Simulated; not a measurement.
With PBEsol in a plane-wave PAW code, CaO in the CsCl type structure (Pm-3m) relaxes to a = 2.888 Å. Ca has 8 nearest neighbours from 2.50 Å (cubic); O has 8 nearest neighbours from 2.50 Å (cubic). Its formation energy from the elements is -2.55 eV/atom, with no fitted shifts.

It is gapped at this level: 2.69 eV (indirect). The valence maximum lies at M and the conduction minimum at Γ. The screened hybrid HSE06 puts the gap at 4.48 eV. The hole mass is 0.31, 1.8, 1.8 mₑ (principal values).

An equation-of-state fit gives a bulk modulus of 118 GPa. The relaxed-ion elastic constants in GPa are C11 = 381, C12 = -12.8, C44 = -8.0. Perturbation theory gives ε∞ = 4.58. Letting the ions move raises it to ε0 = 68.2. Born charges are Ca +2.55, O -2.55 e. The phonon dispersion is unstable, down to 136i cm⁻¹. Without the LO–TO term the highest mode at Γ lies at 135 cm⁻¹.

This is a known high-pressure phase of the composition, computed here at zero pressure and temperature. The PBEsol relaxation kept the symmetry of its start. The references are the lowest solids computed at this level, not always the standard phases (solids in place of the gases).

Potentials: the earlier of the program's two PAW sets. The files were generated under PBE; for other functionals the program regenerates the frozen cores, and for LDA and PBEsol the local potential too.
